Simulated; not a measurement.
Relaxed-ion elastic tensor of CsGeI3 in space group R3m (No. 160; Cs on 3a, Ge on 3a, I on 9b) in GPa (Voigt order), the unnamed program at the PBE level (PAW); density 4.29 g/cm³, 45.36 Å³ per atom.

```csv
,1,2,3,4,5,6
1,18.1,5.8,4.1,0.5,0.0,0.0
2,5.8,18.1,4.1,-0.5,0.0,0.0
3,4.1,4.1,10.6,0.0,0.0,0.0
4,0.5,-0.5,0.0,4.2,0.0,0.0
5,0.0,0.0,0.0,0.0,4.2,0.5
6,0.0,0.0,0.0,0.0,0.5,6.2
```

Task: Is the crystal mechanically stable?

Result: Yes: the smallest eigenvalue of C is 4.1 GPa.

Task: Work out the Voigt, Reuss and Hill averages.

Result: K_V = 8.3, K_R = 7.7, K_H = 8.0; G_V = 5.1, G_R = 4.8, G_H = 4.9 GPa.

Task: Give Young's modulus, Poisson's ratio, Pugh's ratio and the universal anisotropy index.

Result: E = 9KG/(3K + G) = 12.3 GPa; ν = 0.24; K/G = 1.62 (brittle by the Pugh limit of 1.75); A_U = 5G_V/G_R + K_V/K_R − 6 = 0.37.

Task: Estimate the sound speeds and the Debye temperature.

Result: v_l = √((K + 4G/3)/ρ) = 1840 m/s, v_t = √(G/ρ) = 1070 m/s, mean 1190 m/s; Θ = (h/k)(3n/4πV)^(1/3) v_m = 99.4 K.

Task: How much does each axis shrink under pressure?

Result: Linear compressibilities β_i = Σ_j S_ij (j = 1 to 3): x 30, y 30, z 72 per TPa.

The workflow started from a Materials Project entry (that database holds measured and hypothetical structures alike); the Crystallography Open Database files this formula in space group No. 160, but the cells were not matched. Whether it is the stable phase at ambient conditions was not checked. The cell was relaxed with PBE under the symmetry of its start; of distortions, only those at the zone centre were tested. Spin–orbit coupling is left out wherever it is not named.

Potentials: the later of the program's two PAW sets.
